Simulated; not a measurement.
Gd:
```yaml
crystal:
  lattice:
    - [3.53938, 0.00000, 0.00000]
    - [-1.76969, 3.06519, 0.00000]
    - [0.00000, 0.00000, 5.64373]
  atoms:
    - { symbol: Gd, position: [0.33333, 0.66667, 0.00000] }
    - { symbol: Gd, position: [0.66667, 0.33333, 0.50000] }
```
The run is spin-polarised; directions of the spins, atom by atom: ↑ ↓.

Relaxed with PBEsol. Special points in fractions of this cell's reciprocal vectors: Γ (0.000, 0.000, 0.000); M (0.500, 0.000, 0.000); K (0.333, 0.333, 0.000); A (0.000, 0.000, 0.500); L (0.500, 0.000, 0.500); H (0.333, 0.333, 0.500).

List the band energies nearest the Fermi level at these points for DFT-PBEsol with PAW potentials.

In eV from the Fermi level; about four levels below and three above (degenerate sets whole), none deeper than 8.9 eV; points with the same levels are listed once.

| k | below | above |
|---|---|---|
| Γ ↑ | -4.37 -4.37 -4.34 -2.08 | 0.52 0.59 0.67 0.67 |
| M ↑ | -4.34 -1.89 -1.26 -1.06 | 0.46 0.62 0.68 |
| K ↑ | -1.04 -0.57 -0.17 -0.16 | 0.61 0.63 0.66 |
| A ↑ | -4.37 -4.37 -4.34 -3.40 -2.75 | 0.23 0.52 0.71 0.71 |
| L ↑ | -4.34 -2.04 -1.78 -0.34 | 0.32 0.60 0.68 |
| H ↑ | -0.61 -0.54 -0.47 -0.23 | 0.27 0.67 0.71 |

Space group P6_3/mmc (hcp (Mg type)). Symmetry was held in the PBEsol relaxation, as lowered by the spin order. The final state is antiferromagnetic, chosen from 5 collinear starts compared on coarse meshes (ties went to the first, and starts can fall back to one state), not a proven ground state. Textbook magnetic order: ferromagnetic. Caveat: open 4f shells can settle in a state that is not the lowest. No Hubbard U is applied. Point labels and valley counts follow the cell and symmetry of the run, lower than the named group. Scalar-relativistic: spin–orbit coupling is off unless named, which matters more the heavier the elements.

Potentials: the earlier of the program's two PAW sets. The files were generated under PBE; for other functionals the program regenerates the frozen cores, and for LDA and PBEsol the local potential too.
